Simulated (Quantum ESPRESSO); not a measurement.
Field gradients of Rb₂HfF₆ from PBE PAW (JTH datasets; density from pw.x of a modified build of Quantum ESPRESSO, gradients reconstructed from it by a script). The input of pw.x:

```
&CONTROL
  calculation = 'scf'
  prefix = 'x'
  pseudo_dir = './pseudo'
  outdir = './out'
  tprnfor = .true.
/
&SYSTEM
  ibrav = 0
  nat = 9
  ntyp = 3
  ecutwfc = 45
  ecutrho = 180
  occupations = 'fixed'
  nbnd = 40
/
&ELECTRONS
  conv_thr = 1e-11
/
ATOMIC_SPECIES
Rb 85.468 Rb.GGA_PBE-JTH.UPF
Hf 178.490 Hf.GGA_PBE-JTH.UPF
F 18.998 F.GGA_PBE-JTH.UPF
CELL_PARAMETERS angstrom
    6.070050215536     0.000000000000     0.000000000000
   -3.035025107768     5.256817688901     0.000000000000
    0.000000000000     0.000000000000     4.768190000000
ATOMIC_POSITIONS crystal
Rb     0.333333000000     0.666667000000     0.694020000000
Rb     0.666666333333     0.333333666667     0.305980000000
Hf    -0.000000333333     0.000000333333     0.000000000000
F      0.841609666667     0.158390333333     0.770380000000
F      0.158389666667     0.841610333333     0.229620000000
F      0.841609666667     0.683220333333     0.770380000000
F      0.158389666667     0.316780333333     0.229620000000
F      0.316779666667     0.158390333333     0.770380000000
F      0.683219666667     0.841610333333     0.229620000000
K_POINTS automatic
4 4 5 0 0 0
```
The geometry is a computed Materials Project entry, not a measured one. It is Rb2HfF6 in P-3m1; whether this form has been observed was not checked. Stability against distortions was not tested. Forces on the atoms reach 0.14 eV/Å at this level. The run has no spin polarisation.

Vzz is the sum of three terms, each taken along its main axis: the smooth valence density, the ions (nucleus and frozen core) with the augmentation charges of all other spheres, and the all-electron minus smooth density in the atom's own sphere. The split hangs on the datasets.  Cores are frozen. Against all-electron runs on small test molecules, this scheme's |Vzz| missed by −6 to +4 % (−29 % in KF) on F. Rb, Hf had no test against all-electron runs. Spin–orbit coupling is left out, a limit on Hf.

| site | smooth valence density | ions and other spheres | own sphere | Vzz (a.u.) |
|---|---|---|---|---|
| Rb (atoms 1, 2) | 0.019 | -0.023 | ? | ? |
| Hf (atom 3) | 0.054 | -0.051 | ? | ? |
| F (atoms 4, 5, 6, 7, 8, 9) | -0.215 | 0.276 | ? | ? |

**Question.** Complete the blanks.

**Answer.** 
- Rb (atoms 1, 2), own sphere: -0.127
- Rb (atoms 1, 2), Vzz (a.u.): -0.131
- Hf (atom 3), own sphere: 0.987
- Hf (atom 3), Vzz (a.u.): 0.990
- F (atoms 4, 5, 6, 7, 8, 9), own sphere: 0.186
- F (atoms 4, 5, 6, 7, 8, 9), Vzz (a.u.): 0.246
